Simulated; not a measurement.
SiNi$_{2}$ (Pnma), relaxed with r²SCAN (plane waves, PAW): a = 4.9495 Å, b = 3.6947 Å, c = 7.0051 Å, α = β = γ = 90.00°.

```
Property                              Result
------------------------------------  ------
ΔH_f (eV/atom)                         -0.53
B₀ by P(V) fit (GPa)                     207
highest Γ mode, no LO–TO term (cm⁻¹)     398
```

The same phase is relaxed and computed with PBEsol in the same code. What are the cell and these values now?

a = 4.9230 Å, b = 3.6958 Å, c = 7.0039 Å, α = 90.00°, β = 90.00°, γ = 90.00°.

- ΔH_f (eV/atom) = -0.63
- B₀ by P(V) fit (GPa) = 214
- highest Γ mode, no LO–TO term (cm⁻¹) = 398

All cells were relaxed under the symmetry of their starts (and spin orders); stability against distortions was not tested throughout. Rows with no word on spin ran without spin polarisation.

Potentials: the earlier of the program's two PAW sets. The files were generated under PBE; for other functionals the program regenerates the frozen cores, and for LDA and PBEsol the local potential too.

The program is a plane-wave DFT code.

Formation energies count from the lowest solids of the elements computed at the same level, not from gases.
